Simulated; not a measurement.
PtAs$_{2}$ (space group Pa-3)

```yaml
crystal:
  lattice:
    - [5.94345, 0.00000, 0.00000]
    - [0.00000, 5.94345, 0.00000]
    - [0.00000, 0.00000, 5.94345]
  atoms:
    - { symbol: As, position: [0.38305, 0.38305, 0.38305] }
    - { symbol: As, position: [0.61695, 0.61695, 0.61695] }
    - { symbol: As, position: [0.11695, 0.61695, 0.88305] }
    - { symbol: As, position: [0.88305, 0.38305, 0.11695] }
    - { symbol: As, position: [0.88305, 0.11695, 0.61695] }
    - { symbol: As, position: [0.11695, 0.88305, 0.38305] }
    - { symbol: As, position: [0.61695, 0.88305, 0.11695] }
    - { symbol: As, position: [0.38305, 0.11695, 0.88305] }
    - { symbol: Pt, position: [0.00000, 0.00000, 0.00000] }
    - { symbol: Pt, position: [0.50000, 0.00000, 0.50000] }
    - { symbol: Pt, position: [0.50000, 0.50000, 0.00000] }
    - { symbol: Pt, position: [0.00000, 0.50000, 0.50000] }
```

A phonon eigenvector at Γ is frozen into this cell: atom i moves by Q times the vector below, so Q is the largest atomic displacement, in Å. The cell is held. It is one choice among 3 degenerate patterns.

| atom | x | y | z |
|---|---|---|---|
| As1 | -0.405 | -0.478 | 0.779 |
| As2 | -0.405 | -0.478 | 0.779 |
| As3 | -0.405 | -0.478 | -0.779 |
| As4 | -0.405 | -0.478 | -0.779 |
| As5 | -0.405 | 0.478 | -0.779 |
| As6 | -0.405 | 0.478 | -0.779 |
| As7 | -0.405 | 0.478 | 0.779 |
| As8 | -0.405 | 0.478 | 0.779 |
| Pt9 | 0.311 | 0.067 | 0.435 |
| Pt10 | 0.311 | 0.067 | -0.435 |
| Pt11 | 0.311 | -0.067 | -0.435 |
| Pt12 | 0.311 | -0.067 | 0.435 |

The numbers are results of LDA (plane waves to 420 eV, PAW, scalar-relativistic), not measurements. k mesh 5×5×5 (Γ-centred), Fermi-Dirac smearing 0.05 eV. E stands for the smeared free energy. As the smearing reaches across the gap at some points, energies and forces of such displacements shift with the k mesh and the smearing. PtAs2 is run without spin polarisation. PtAs2 was relaxed with its symmetry unable to fall. Spin-orbit coupling is left out, though Pt is heavy. ΔE is measured from the undisplaced structure. The last digit holds for this mesh only.

| Q (Å) | ΔE (meV/cell) |
|---|---|
| -0.2800 | withheld |
| -0.2333 | 5174.8 |
| -0.1867 | 3218.1 |
| -0.1400 | 1770.8 |
| -0.0933 | 774.9 |
| -0.0467 | 192.0 |
| 0.0000 | 0.0 |
| 0.0467 | 192.0 |
| 0.0933 | 774.9 |
| 0.1400 | 1770.8 |
| 0.1867 | 3218.1 |
| 0.2333 | 5174.8 |
| 0.2800 | withheld |

Task: Fit an even polynomial form (powers 2, 4, 6) to the given rows and predict ΔE at Q = 0.2800.

Result: Least squares on the 11 given rows: ΔE = (88000)·Q² + (113600)·Q⁴ + (301200)·Q⁶, in meV/cell with Q in Å; root-mean-square residual 0.21 meV/cell. At 0.2800 the fit gives 7742.6 meV/cell; the calculation gives 7724.1 meV/cell, so the extrapolation is off by 18.5 (+0.2 %). The quadratic term alone would give 6899.2 meV/cell.

(A displaced cell: forces are minus the slopes of the energy, force constants its curvatures, and phonons follow from these.)
